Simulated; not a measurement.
Mn3SiN:
```xyz
5
Lattice="3.6767 0.0000 0.0000 0.0000 3.6767 0.0000 0.0000 0.0000 3.6767" Properties=species:S:1:pos:R:3 pbc="T T T"
Si     0.0000     0.0000     0.0000
N      1.8383     1.8383     1.8383
Mn     1.8383     1.8383     0.0000
Mn     1.8383     0.0000     1.8383
Mn     0.0000     1.8383     1.8383
```
The run is spin-polarised; directions of the spins, atom by atom: 0 0 ↑ ↑ ↑.

Relaxed with PBEsol. Special points in fractions of this cell's reciprocal vectors: Γ (0.000, 0.000, 0.000); X (0.000, 0.500, 0.000); M (0.500, 0.500, 0.000); R (0.500, 0.500, 0.500).

### Question
List the band energies nearest the Fermi level at these points for PBEsol in a plane-wave PAW code.

### Answer
In eV from the Fermi level; about four levels below and three above (degenerate sets whole), none deeper than 8.9 eV; points with the same levels are listed once.

```
k                                  below                     above
---  -----------------------------------  ------------------------
Γ ↑        -1.10 -1.10 -1.10 -0.58 -0.58            0.40 0.40 0.40
X ↑              -1.00 -1.00 -0.68 -0.10            0.50 0.50 0.84
M ↑              -0.78 -0.53 -0.51 -0.45            1.17 1.17 1.26
R ↑        -1.85 -1.85 -1.85 -0.63 -0.63            0.71 0.71 0.71
Γ ↓        -0.16 -0.16 -0.16 -0.08 -0.08            0.35 0.35 0.35
X ↓              -0.76 -0.33 -0.33 -0.19            0.40 0.91 0.91
M ↓        -1.41 -1.41 -0.87 -0.30 -0.01            0.40 0.67 1.61
R ↓  -2.06 -2.06 -2.06 -1.38 -1.38 -1.38  0.46 0.46 1.25 1.25 1.25
```

Space group Pm-3m (anti-perovskite). The start of the workflow was typed in or built on a structure type; neither database checked (COD, Materials Project) lists it. Whether it is the stable phase at ambient conditions was not checked. The cell was relaxed with PBEsol under the symmetry of its start; its stability against distortions is not shown here. Spin order of the final state: ferromagnetic, chosen from 4 collinear starts compared on coarse meshes (ties went to the first, and starts can fall back to one state), not a proven ground state. The volume moved by -19 % from the start of the relaxation. No Hubbard U is applied.

Potentials: the later of the program's two PAW sets.
